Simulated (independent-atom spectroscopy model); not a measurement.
X-ray reflectivity of Ga₂O₃ / GaP / SiC / B₄C / GaAs

Calculated: specular X-ray reflectivity by Parratt recursion with Névot-Croce roughness and Henke factors; no beam divergence or background; θ is the grazing angle of incidence, not 2θ. Photon energy 6930.3 eV; layers from the top.

```csv
layer,density (g/cm³),thickness (nm),roughness of its top (nm)
Ga₂O₃,5.74,3.47,0.93
GaP,3.61,42.6,0.38
SiC,3.03,7.85,0.52
B₄C,2.39,51,0.35
GaAs,5.32,substrate,0.53
```

```
θ (°)  log₁₀ R
 0.06     0.00
 0.07    -0.01
 0.08    -0.01
 0.09    -0.01
  0.1    -0.01
 0.11    -0.01
 0.12    -0.01
 0.13    -0.01
 0.14    -0.01
 0.15    -0.01
 0.16    -0.01
 0.17    -0.02
 0.18    -0.02
 0.19    -0.02
  0.2    -0.02
 0.21    -0.02
 0.22    -0.02
 0.23    -0.03
 0.24    -0.03
 0.25    -0.03
 0.26    -0.04
 0.27    -0.04
 0.28    -0.05
 0.29    -0.08
  0.3    -0.10
 0.31    -0.27
 0.32    -0.31
 0.33    -0.53
 0.34    -0.28
 0.35    -0.35
 0.36    -1.37
 0.37    -0.42
 0.38    -0.69
 0.39    -1.42
  0.4    -0.71
 0.41    -0.80
 0.42    -1.65
 0.43    -1.09
 0.44    -0.81
 0.45    -1.02
```

The reflectivity stays below one half from 0.35° on. Away from its ends the grid shows 4 minima deeper than 0.02 in log₁₀ R, and log₁₀ R is -1.0 at 0.45°.
